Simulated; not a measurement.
BaCaI₄ (P4/mmm) from a database of computed structures, relaxed with r2SCAN, was run under altered settings. All numbers are computed, without spin polarisation but where a row says otherwise.

```xyz
6
Lattice="5.6788 0.0000 0.0000 0.0000 5.6788 0.0000 0.0000 0.0000 8.1307" Properties=species:S:1:pos:R:3 pbc="T T T"
Ba    2.8394    2.8394    0.0000
Ca    0.0000    0.0000    4.0654
I     0.0000    2.8394    2.1454
I     2.8394    0.0000    2.1454
I     0.0000    2.8394    5.9853
I     2.8394    0.0000    5.9853
```

The base run's other keys:
```yaml
kpoints:
  mp_grid: { grid: [2, 2, 2] }
hamiltonian:
  xc: hse06
scf:
  occupations: { method: fixed }
  n_extra_bands: 5
```

It takes 16 iterations with 5175 plane waves at 420 eV and 6 k points, and leaves a mean stress of +0.05 GPa. The gap over this mesh is 3.563 eV. It ran on 4 threads of Arm Neoverse N1, with other jobs on the host.

Outcomes, with energy and stress as changes against the base:
```tsv
setting	outcome	ΔF (meV/atom)	Δ mean stress (GPa)	gap on the mesh (eV)	iterations	wall time
PBE hybrid, exx coeff 0.2, unscreened	converged	–	0.0	3.948	15	47 s
kpoints.mp_grid.grid: [5, 5, 5]	cut off	–	–	–	3	2.7 min
```
A dash marks a value that wasn't obtained or can't be compared. «Cut off» means the job's short time limit, which needn't be the setting's fault. Stress is positive in compression. The base took 46 s. The base's mesh is coarse for a hybrid, so its own values aren't converged.

- PBE hybrid, exx coeff 0.2, unscreened. That is 20 % exact exchange, at all ranges, against HSE06's 25 % screened at 0.208 1/Å. The mean stress moves by 0.0 GPa and the gap on the mesh by +0.385 eV (to 3.948). Totals of different functionals aren't comparable.
- kpoints.mp_grid.grid: [5, 5, 5]. The run had no result when its short time limit came, after 3 iterations (the base needs 16).

Spin-orbit coupling is left out, which matters wherever the heavy atoms make up the band edges.

The program warns that its thresholds are loose for a hybrid's stress.

The meshes of the hybrids are coarse, so their gaps aren't converged to the digits shown.
